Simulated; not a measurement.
One crystal and one scan (energy against volume) at two levels, PBEsol (plane waves to 420 eV, PAW, scalar-relativistic) and r2SCAN (plane waves to 500 eV, PAW, scalar-relativistic), each from its own relaxed cell and on its own mesh. The cell shown is that of PBEsol.

NaNbO$_{3}$ (cubic perovskite)

```
NaNbO3
1.0
    3.94425     0.00000     0.00000
    0.00000     3.94425     0.00000
    0.00000     0.00000     3.94425
Na Nb O
1 1 3
Direct
  0.00000   0.00000   0.00000
  0.50000   0.50000   0.50000
  0.00000   0.50000   0.50000
  0.50000   0.50000   0.00000
  0.50000   0.00000   0.50000
```

The volume is varied about the relaxed value V₀ at fixed cell shape. Symmetry pins the atoms to their sites.

E stands for the smeared free energy. NaNbO3 is run without spin polarisation. NaNbO3 was relaxed with its symmetry unable to fall. This is a high-temperature form of NaNbO3. Percentages come from the unrounded values.

Results of PBEsol:

| Quantity | Value |
|---|---|
| Lattice constant a (Å) | 3.944 |
| Bulk modulus B₀ (third-order Birch-Murnaghan fit) (GPa) | 193.6 |

Task: Estimate the r2SCAN values.

Result: 
```
quantity                                                 r2SCAN  PBEsol − r2SCAN
-------------------------------------------------------  ------  ---------------
Lattice constant a (Å)                                    3.948  -0.004 (-0.1 %)
Bulk modulus B₀ (third-order Birch-Murnaghan fit) (GPa)   199.0    -5.4 (-2.7 %)
```

PBEsol gives the lower value for: bulk modulus B₀. They agree on: lattice constant a (within 0.2 %).

(A scan under strain: stresses follow from slopes of the energy per volume, elastic moduli from its curvatures.)
